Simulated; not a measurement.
**Is this Cs2RhC stable against decomposition?**

Method: DFT PBE, scalar-relativistic, plane waves, PAW. Settings: cutoff 420 eV, Γ-centred meshes spaced at most about 0.3 Å⁻¹, and about 0.25 Å⁻¹ or finer for metals (2π included), Gaussian smearing. No spin polarisation.

The zero of energy is the elements' standard structures at the same level; no fitted shifts are applied.

All energies are static (0 K, no zero-point motion). In CsC8 P6/mmm an odd number of electrons in the primitive cell allows no gap without spin; a larger cell or a magnetic state could open one. The reference form of C is held partly by dispersion forces, which this level lacks.

The competitors are the elements and 1 reference phase of this chemical system (from databases or known types: CsC8), relaxed at the same level; some compounds that the Crystallography Open Database lists (CsC10) aren't among them, so the margin is a lower bound.

The candidate was reached from: random cell.

```yaml
crystal:
  lattice:
    - [6.12207, 0.00000, 0.00000]
    - [-3.06103, 5.30187, 0.00000]
    - [0.00000, 0.00000, 3.84005]
  atoms:
    - { symbol: Cs, position: [0.33333, 0.66667, 0.00000] }
    - { symbol: Cs, position: [0.66667, 0.33333, 0.00000] }
    - { symbol: Rh, position: [0.00000, 0.00000, 0.50000] }
    - { symbol: C, position: [0.00000, 0.00000, 0.00000] }
```

The lowest competing mixture at this composition:

```csv
phase,space group,source,share of atoms,ΔE_f (eV/atom)
Cs,-,element,0.4688,-0.0025
Rh,-,element,0.2500,-0.0007
CsC8,P6/mmm (No. 191),Materials Project,0.2812,-0.052
```

The lowest database cells of Cs (-0.0025) and Rh (-0.0007) lie slightly below the reference, hence the non-zero entries.

Problem. What are the hull's energy here, the candidate's formation energy and its margin?

Solution. The hull lies at -0.016 eV/atom, the weighted sum of the last column. The candidate has 0.531 eV/atom, which is at least 0.55 eV/atom above it. The candidate matches no cell in the subsets of the Crystallography Open Database and the Materials Project at hand. A phase this far over the hull is unlikely to be made.
